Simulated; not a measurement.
The relaxed structure here is a generated cell of Ga: the first start was made by placing the elements on the sites of a structure type, and the end was not matched to a known phase here, so it may be hypothetical. Known forms of Ga include space group No. 64.

The end point of a relaxation of Ga. These are r2SCAN (plane waves to 500 eV, PAW, scalar-relativistic) values and carry that method's errors.

```cif
data_Ga8
_chemical_formula_sum 'Ga8'
_space_group_name_H-M_alt 'P 1'
_space_group_IT_number 1
_cell_length_a 5.27469
_cell_length_b 5.27469
_cell_length_c 5.27469
_cell_angle_alpha 90.000
_cell_angle_beta 90.000
_cell_angle_gamma 90.000
loop_
_space_group_symop_operation_xyz
  'x, y, z'
loop_
_atom_site_label
_atom_site_type_symbol
_atom_site_fract_x
_atom_site_fract_y
_atom_site_fract_z
_atom_site_occupancy
Ga1 Ga 0.25000 0.00000 0.50000 1
Ga2 Ga 0.75000 0.00000 0.50000 1
Ga3 Ga 0.00000 0.50000 0.25000 1
Ga4 Ga 0.00000 0.50000 0.75000 1
Ga5 Ga 0.50000 0.25000 0.00000 1
Ga6 Ga 0.50000 0.75000 0.00000 1
Ga7 Ga 0.00000 0.00000 0.00000 1
Ga8 Ga 0.50000 0.50000 0.50000 1
```

Q: Determine the symmetry and give the standard cell with its independent sites.

A: Space group Pm-3n (No. 223); a = 5.2747 Å, b = 5.2747 Å, c = 5.2747 Å, α = 90.00°, β = 90.00°, γ = 90.00°

```csv
atom,site,symmetry,x,y,z
Ga,6c,-4m.2,0.0000,0.5000,0.2500
Ga,2a,m-3.,0.0000,0.0000,0.0000
```

Q: Give the shortest distances between elements (the closest pairs, up to four, under 3.6 Å).

A: Ga–Ga 2.64 Å.

| Quantity | Result |
|---|---|
| Volume per atom | 18.34 Å³ |
| Band gap | zero (metallic) |
| Density of states at the Fermi level | about 0.53 states/eV/atom (0.05 eV Fermi–Dirac broadening, 9×9×9 k-mesh) |

No spin polarisation in the result.

The run could not lose the symmetry of its start: the end is stationary, and may be a saddle point rather than a minimum.

All atoms sit on sites fixed by symmetry, so only the cell could relax.
